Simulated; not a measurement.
Molecular dynamics on a 2×2×2 supercell (32 atoms) of TlAlO₂ (ordering on rocksalt), relaxed with r2SCAN. Forces come from PBEsol in a PAW code: a Langevin thermostat at fixed volume, 1700 K, steps of 1 fs. Classical nuclei, no spin polarisation; a few dozen steps show the first response, not equilibrium. The structure comes from a prototype and may be hypothetical.

```yaml
crystal:
  lattice:
    - [6.7899432782, 0.0, 0.0]
    - [0.0, 6.7899432782, 0.0]
    - [0.0, 0.0, 9.7830030611]
  atoms:
    - { symbol: Tl, position: [0.0, 0.0, 0.0] }
    - { symbol: O, position: [0.0, 0.0, 0.25] }
    - { symbol: Al, position: [0.25, 0.25, 0.25] }
    - { symbol: O, position: [0.25, 0.25, 0.0] }
    - { symbol: Tl, position: [0.0, 0.0, 0.5] }
    - { symbol: O, position: [0.0, 0.0, 0.75] }
    - { symbol: Al, position: [0.25, 0.25, 0.75] }
    - { symbol: O, position: [0.25, 0.25, 0.5] }
    - { symbol: Tl, position: [0.0, 0.5, 0.0] }
    - { symbol: O, position: [0.0, 0.5, 0.25] }
    - { symbol: Al, position: [0.25, 0.75, 0.25] }
    - { symbol: O, position: [0.25, 0.75, 0.0] }
    - { symbol: Tl, position: [0.0, 0.5, 0.5] }
    - { symbol: O, position: [0.0, 0.5, 0.75] }
    - { symbol: Al, position: [0.25, 0.75, 0.75] }
    - { symbol: O, position: [0.25, 0.75, 0.5] }
    - { symbol: Tl, position: [0.5, 0.0, 0.0] }
    - { symbol: O, position: [0.5, 0.0, 0.25] }
    - { symbol: Al, position: [0.75, 0.25, 0.25] }
    - { symbol: O, position: [0.75, 0.25, 0.0] }
    - { symbol: Tl, position: [0.5, 0.0, 0.5] }
    - { symbol: O, position: [0.5, 0.0, 0.75] }
    - { symbol: Al, position: [0.75, 0.25, 0.75] }
    - { symbol: O, position: [0.75, 0.25, 0.5] }
    - { symbol: Tl, position: [0.5, 0.5, 0.0] }
    - { symbol: O, position: [0.5, 0.5, 0.25] }
    - { symbol: Al, position: [0.75, 0.75, 0.25] }
    - { symbol: O, position: [0.75, 0.75, 0.0] }
    - { symbol: Tl, position: [0.5, 0.5, 0.5] }
    - { symbol: O, position: [0.5, 0.5, 0.75] }
    - { symbol: Al, position: [0.75, 0.75, 0.75] }
    - { symbol: O, position: [0.75, 0.75, 0.5] }
kpoints:
  mp_grid: { grid: [2, 2, 2] }
hamiltonian:
  xc: pbesol
scf:
  occupations: { method: fermi_dirac, width: 0.146 }
md:
  ensemble: nvt_langevin
  temperature: 1700
  timestep: 1.0
  n_steps: 40
  initial_velocities: maxwell_boltzmann
  seed: 2821
```

Run as `dft run input.yaml --threads 4 --pin off --max-ram 3686MiB --backend cpu --events-out ev --progress --plain --runs-dir out`. It took 4.7 min on 4 threads of Arm Neoverse V2 (shared host); peak host memory 2 GiB.

```
step  t (fs)  T (K)  free energy F from step 0 (meV/atom)  kinetic energy (meV/atom)  largest force (eV/Å)
   0       0   1647                                   0.0                      212.9                  0.00
   1       1   1694                                  -0.2                      219.0                  0.22
   2       2   1727                                  -0.8                      223.2                  0.44
   3       3   1664                                  -1.9                      215.1                  0.65
   4       4   1683                                  -3.5                      217.6                  0.85
   5       5   1757                                  -5.6                      227.1                  1.05
   6       6   1786                                  -8.4                      230.8                  1.23
   7       7   1818                                 -11.8                      235.0                  1.41
   8       8   1906                                 -15.9                      246.4                  1.59
   9       9   2003                                 -20.8                      259.0                  1.77
  10      10   2031                                 -26.2                      262.5                  1.94
  11      11   2044                                 -32.0                      264.3                  2.11
  12      12   2185                                 -38.1                      282.4                  2.27
  13      13   2163                                 -44.5                      279.6                  2.42
  14      14   2266                                 -51.3                      292.9                  2.54
  15      15   2325                                 -58.7                      300.6                  2.61
  16      16   2445                                 -66.8                      316.0                  2.63
  17      17   2536                                 -75.4                      327.8                  2.72
  18      18   2534                                 -84.3                      327.5                  2.96
  19      19   2636                                 -93.9                      340.7                  3.17
  20      20   2784                                -104.3                      359.9                  3.36
  21      21   2912                                -115.4                      376.4                  3.50
  22      22   2884                                -126.1                      372.8                  3.72
  23      23   3091                                -136.1                      399.5                  4.52
  24      24   3131                                -145.7                      404.7                  5.41
  25      25   3201                                -154.1                      413.7                  6.44
  26      26   3284                                -161.1                      424.5                  7.57
  27      27   3386                                -168.0                      437.7                  8.59
  28      28   3462                                -175.8                      447.5                  9.34
  29      29   3526                                -184.3                      455.7                  9.70
  30      30   3607                                -194.2                      466.2                  9.63
  31      31   3714                                -205.9                      480.1                  9.13
  32      32   3810                                -218.5                      492.5                  8.98
  33      33   3736                                -230.4                      482.9                  8.66
  34      34   3817                                -240.4                      493.4                  8.01
  35      35   3775                                -247.6                      487.9                  7.07
  36      36   3739                                -251.5                      483.3                  5.98
  37      37   3651                                -252.2                      471.9                  6.13
  38      38   3602                                -250.9                      465.5                  6.88
  39      39   3516                                -248.3                      454.5                  7.42
  40      40   3448                                -245.7                      445.7                  7.77
```

The temperature goes from 1647 K to 3448 K in 40 fs. The free energy ends below that of the starting lattice, which is therefore no minimum: the cell is distorting and heats up. By the last step the atoms have moved 0.64 Å in the root mean square, the drift of the whole cell taken out, 1.24 Å at most.

Positions (Å) and forces (eV/Å) at step 40:
```
Tl  -0.017  -0.017  -0.021    -1.597   1.160  -0.558
O    0.903  -0.401   2.243    -4.453   6.196   1.302
Al   1.529   1.395   2.384    -0.758  -1.527  -0.154
O    1.257   1.793  -0.939     1.099  -1.269   2.253
Tl  -0.110   0.075   4.927     0.052  -0.525   0.137
O    0.100  -0.985   7.654    -0.787   6.430  -0.735
Al   1.638   1.955   7.282    -0.549   0.918  -4.165
O    1.986   1.856   5.240    -0.769  -1.023   2.798
Tl   0.067   3.374   0.077    -1.559  -1.816   0.756
O   -0.158   4.359   2.255     0.629  -2.005  -0.436
Al   1.824   5.122   1.984    -0.286  -2.390  -1.658
O    1.566   4.953  -0.128     1.503   0.370   0.376
Tl   0.068   3.354   4.962    -1.354   0.355  -1.226
O    0.007   3.700   7.547     2.405  -3.501  -1.743
Al   1.438   4.929   7.449     1.699  -2.495  -0.504
O    1.793   4.693   5.704     0.197   1.407   1.109
Tl   3.419  -0.028  -0.019     0.951   0.409  -1.912
O    3.027   0.061   2.429     1.571   1.772   0.026
Al   4.203   1.547   2.290     0.744  -0.476   0.013
O    5.276   1.659  -1.267     2.481   1.102   7.283
Tl   3.377  -0.088   4.765     0.053  -1.074   1.350
O    4.423  -0.140   7.172    -1.345  -0.265  -0.042
Al   4.748   1.622   7.067    -1.914  -0.432  -4.301
O    4.818   1.728   5.320     0.181   0.802  -0.135
Tl   3.537   3.362   0.035     0.830  -0.769  -0.231
O    2.872   4.216   2.834     2.166  -1.516   1.134
Al   5.501   5.597   2.490     0.505   0.803   0.147
O    5.373   4.877  -0.550    -1.357   0.208   4.000
Tl   3.354   3.442   4.902     2.075   1.477  -0.450
O    4.015   3.877   7.307    -3.154  -3.207   0.009
Al   5.288   4.992   7.546     0.269   1.590  -3.182
O    4.978   5.021   5.343     0.475  -0.705  -1.262
```
